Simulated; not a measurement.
## RbLa2: competing structures

All numbers below come from DFT PBE, scalar-relativistic, plane waves, PAW. All cells share a 420 eV cutoff and Γ-centred k meshes spaced at most about 0.3 Å⁻¹ (about 0.25 or finer for metals, 2π included). No spin polarisation.

Energies over the elements count from the elements' standard structures at the same level, with no fitted energy shifts.

All energies are static (0 K, no zero-point motion). The comparison covers the computed candidates alone.

Invented guesses were relaxed alike, and ends that match in structure were merged. ΔE counts from the first row. Coordination counts all near atoms (those within 1.25 times the shortest distance at each site; a plus sign parts nearer from farther groups). The ends were matched against large subsets of the Crystallography Open Database and the Materials Project, so a missing match doesn't prove that a structure is unreported.

| # | reached from | type and space group | atoms | Å³/atom | coordination | ΔE (meV/atom) | gap on mesh (eV) | in databases |
| --- | --- | --- | --- | --- | --- | --- | --- | --- |
| 1 | Ga2Cu type (P4/mmm) | P4/mmm (No. 123) | 3 | 45.6 | Rb 4, La 1+4 | 0 | 0.00 | no match |
| 2 | TbCd2 type (P6/mmm) | P6/mmm (No. 191) | 3 | 46.1 | Rb 2+12, La 5+6 | 60 | 0.00 | no match |
| 3 | Sc2Co type (I4/mcm) | I4/mcm (No. 140) | 6 | 44.2 | Rb 2+8, La 1 | 75 | 0.00 | no match |

The lowest: Space group P4/mmm (No. 123), tetragonal, a = 3.574 Å, c = 10.706 Å. Around Rb lie 4 Rb at 3.57 Å and 8 La at 4.63 Å; La is surrounded by 1 La at 2.96 Å, 4 La at 3.57 Å, 4 Rb at 4.63 Å and 4 La at 4.64 Å. Its energy over the elements is +0.55 eV/atom. The separate elements lie lower, so it is unstable against them. An observed structure of this formula, if there is one, may be missing.

```cif
data_structure
_symmetry_space_group_name_H-M 'P4/mmm'
_symmetry_Int_Tables_number 123
_cell_length_a 3.5742
_cell_length_b 3.5742
_cell_length_c 10.7060
_cell_angle_alpha 90.000
_cell_angle_beta 90.000
_cell_angle_gamma 90.000
_cell_volume 136.77
loop_
_atom_site_label
_atom_site_type_symbol
_atom_site_symmetry_multiplicity
_atom_site_Wyckoff_symbol
_atom_site_fract_x
_atom_site_fract_y
_atom_site_fract_z
_atom_site_occupancy
Rb1 Rb 1 a 0.00000 0.00000 0.00000 1
La1 La 2 h 0.50000 0.50000 0.36191 1
```

The second: Space group P6/mmm (No. 191), hexagonal, a = 6.700 Å, c = 3.561 Å. Around Rb lie 2 Rb at 3.56 Å and 12 La at 4.26 Å; La has 2 La at 3.56 Å, 3 La at 3.87 Å and 6 Rb at 4.26 Å. Counting all near atoms, the first has Rb 4, La 1+4 and the second has Rb 2+12, La 5+6. Cells relaxed within their symmetry can be saddle points.

```
Rb La
1.0
     6.69955    0.00000    0.00000
    -3.34977    5.80198    0.00000
     0.00000    0.00000    3.56107
Rb La
1 2
Direct
  0.00000 0.00000 0.00000
  0.33333 0.66667 0.50000
  0.66667 0.33333 0.50000
```

Some structure types and database cells were kept out of the candidates from the start, so a known form may be missing.
